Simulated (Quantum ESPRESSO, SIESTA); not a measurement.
This is a calculation of TiSe for SIESTA 5.4.2. 

Contents of TiSe.fdf:

```
SystemName                      TiSe
SystemLabel                     TiSe
NumberOfSpecies                 2
NumberOfAtoms                   4
%block ChemicalSpeciesLabel
  1  34 Se
  2  22 Ti
%endblock ChemicalSpeciesLabel

LatticeConstant                 1.0 Ang
%block LatticeVectors
     3.5590000000     0.0000000000     0.0000000000
    -1.7795000000     3.0821844121     0.0000000000
     0.0000000000     0.0000000000     6.2200000000
%endblock LatticeVectors
AtomicCoordinatesFormat         Fractional
%block AtomicCoordinatesAndAtomicSpecies
     0.6666666667     0.3333333333     0.7500000000  1  Se
     0.3333333333     0.6666666667     0.2500000000  1  Se
     0.0000000000     0.0000000000     0.5000000000  2  Ti
     0.0000000000     0.0000000000     0.0000000000  2  Ti
%endblock AtomicCoordinatesAndAtomicSpecies

%block kgrid.MonkhorstPack
    9   0   0  0.0
    0   9   0  0.0
    0   0   5  0.0
%endblock kgrid.MonkhorstPack
XC.Functional                   GGA
XC.Authors                      PBEsol
PAO.BasisSize                   DZP
PAO.EnergyShift                 0.003 Ry
Mesh.Cutoff                     800 Ry
OccupationFunction              FD
ElectronicTemperature           0.05 eV
MaxSCFIterations                120
SCF.MustConverge                false
SCF.Mixer.Method                Pulay
SCF.Mixer.Weight                0.25
SCF.Mixer.History               8
SCF.DM.Tolerance                5.0e-05
SCF.H.Tolerance                 1.0e-03 eV
WriteForces                     true
Charge.Mulliken                 end
Charge.Hirshfeld                end
Charge.Voronoi                  end
SaveRho                         true
SaveElectrostaticPotential      true
%block PAO.Basis
  Se 4
  n=4 0 2
    5.129 0.000
  n=4 1 2
    6.708 0.000
  n=3 2 2
    2.662 0.000
  n=4 2 1
    6.708
  Ti 5
  n=3 0 2
    3.151 0.000
  n=4 0 2
    8.703 0.000
  n=3 1 2
    3.568 0.000
  n=4 1 1
    8.703
  n=3 2 2
    6.267 0.000
%endblock PAO.Basis
```

Potentials or basis: PseudoDojo 0.4 standard (PBEsol files), converted to PSML, two zetas on semicore shells, DZP (energy shift 0.003 Ry; two zetas on semicore shells).

Launch:

```console
$ siesta TiSe.fdf > TiSe.out 2>&1
```

Question: Translate it to Quantum ESPRESSO 7.5. Potentials or basis there: GBRV 1.5 PBEsol, cutoff 612 eV.

Answer: As run (cutoffs and basis follow the program's own potentials, and thresholds, step limits or extra output files can differ):

The input pw.in:

```
&CONTROL
  calculation = 'scf'
  prefix = 'pwscf'
  outdir = './tmp'
  pseudo_dir = './pseudo'
  tprnfor = .true.
  tstress = .true.
  disk_io = 'low'
/
&SYSTEM
  ibrav = 0
  celldm(1) = 8
  nat = 4
  ntyp = 2
  ecutwfc = 45
  ecutrho = 360
  nbnd = 26
  occupations = 'smearing'
  smearing = 'fd'
  degauss = 0.00367493
/
&ELECTRONS
  conv_thr = 8d-10
  electron_maxstep = 120
  mixing_beta = 0.5
/
ATOMIC_SPECIES
Se    78.9710 se_pbesol_v1.uspp.F.UPF
Ti    47.8670 ti_pbesol_v1.4.uspp.F.UPF
CELL_PARAMETERS alat
  0.8406919096929   0.0000000000000   0.0000000000000
 -0.4203459548464   0.7280605505575   0.0000000000000
  0.0000000000000   0.0000000000000   1.4692620618965
ATOMIC_POSITIONS crystal
Se     0.6666666667    0.3333333333    0.7500000000
Se     0.3333333333    0.6666666667    0.2500000000
Ti     0.0000000000    0.0000000000    0.5000000000
Ti     0.0000000000    0.0000000000    0.0000000000
K_POINTS automatic
9 9 5 0 0 0
```

File pp_density.in:

```
&INPUTPP
  prefix = 'pwscf'
  outdir = './tmp'
  filplot = 'density.dat'
  plot_num = 0
/
&PLOT
  nfile = 1
  filepp(1) = 'density.dat'
  iflag = 3
  output_format = 6
  fileout = 'density.cube'
/
```

The input pp_potential.in:

```
&INPUTPP
  prefix = 'pwscf'
  outdir = './tmp'
  filplot = 'potential.dat'
  plot_num = 11
/
&PLOT
  nfile = 1
  filepp(1) = 'potential.dat'
  iflag = 3
  output_format = 6
  fileout = 'potential.cube'
/
```

Potentials or basis: GBRV 1.5 PBEsol.

Run with:

```sh
$ OMP_NUM_THREADS=1 mpirun -n 2 pw.x -nk 2 -in pw.in > pw.out
$ OMP_NUM_THREADS=1 mpirun -n 1 pp.x -in pp_density.in > pp_density.out
$ OMP_NUM_THREADS=1 mpirun -n 1 pp.x -in pp_potential.in > pp_potential.out
```

Both were run:

|  | SIESTA | Quantum ESPRESSO |
| --- | --- | --- |
| Pressure | 2.2 GPa | -0.7 GPa |

The potentials hold 56 and 36 valence electrons a cell.

Pressure is positive in compression.

Wall times with 4 atoms in the input: PBEsol single point in Quantum ESPRESSO, 31 s on 2 MPI ranks of Arm Neoverse V2. Time covers all that its run computed. The hosts were shared with other jobs, which can slow a run.
